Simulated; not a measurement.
Values for one crystal, relaxed and computed with plane-wave PAW PBEsol; other levels are named.

| Property | Result |
|---|---|
| Volume per atom | 16.43 Å³ |
| Band gap | 5.98 eV (indirect) |
| Conduction-band minimum | at K (2 equivalent valleys) |
| Pressure derivative B′ | 6.9 |
| Hole effective mass with spin–orbit coupling | 0.92, 6.4, 6.4 mₑ (principal values) |
| Valence-band maximum | at Γ |
| Bulk modulus (Birch–Murnaghan fit) | 54.4 GPa |

Q: Which compound is it?
(A) BaF2, P6_3/mmc (Ba on 2c, F on 2a, F on 2d)
(B) K2LiGaF6, Fm-3m (K on 8c, Li on 4b, Ga on 4a, F on 24e)
(C) InF3, R-3c (In on 6b, F on 18e)
(D) BaZrS3, Pnma (Ba on 4c, Zr on 4a, S on 4c, S on 8d)

A: A, BaF2, P6_3/mmc (Ba on 2c, F on 2a, F on 2d)

The first step of the workflow began from a Materials Project structure, measured or hypothetical; the Crystallography Open Database copy checked does not list it. It is not the phase usual at ambient conditions (space group No. 225). Symmetry was held in the PBEsol relaxation; whether a distortion lowers the energy is not shown. Scalar-relativistic: spin–orbit coupling is off unless named, which matters more the heavier the elements.

Potentials: the later of the program's two PAW sets.
